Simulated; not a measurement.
Polymorphs of BeSe, each relaxed with DFT-PBEsol with PAW potentials:

A: wurtzite (P6_3mc)
a = 3.6151 Å, b = 3.6151 Å, c = 5.9640 Å, α = 90.00°, β = 90.00°, γ = 120.00°

```json
[
 {"atom": "Be", "site": "2b", "symmetry": "3m.", "x": "0.6667", "y": "0.3333", "z": "0.4994"},
 {"atom": "Se", "site": "2b", "symmetry": "3m.", "x": "0.6667", "y": "0.3333", "z": "0.1256"}
]
```

B: CsCl type (Pm-3m)
a = 3.066 Å, b = 3.066 Å, c = 3.066 Å, α = 90.00°, β = 90.00°, γ = 90.00°

```tsv
atom	site	symmetry	x	y	z
Be	1a	m-3m	0.0000	0.0000	0.0000
Se	1b	m-3m	0.5000	0.5000	0.5000
```

Rank these by energy per atom at 0 K (lowest first), as PBEsol gives it.

A (+0 meV/atom), B (+1255 meV/atom)

Give each one's gap.

A 3.09 eV; B no gap.

Constructed cells (a structure type filled with these elements, in neither database checked): B. Typed or built starts, not in the databases checked: A. Unstable at this level: B. All cells were relaxed under the symmetry of their starts (and spin orders); stability against distortions was not tested throughout. Scalar-relativistic: spin–orbit coupling is off unless named, which matters more the heavier the elements.

Energies hold the estimated change up to a 700 eV cutoff; steps of a few meV lie near the error of the meshes.

Potentials: the earlier of the program's two PAW sets. The files were generated under PBE; for other functionals the program regenerates the frozen cores, and for LDA and PBEsol the local potential too.
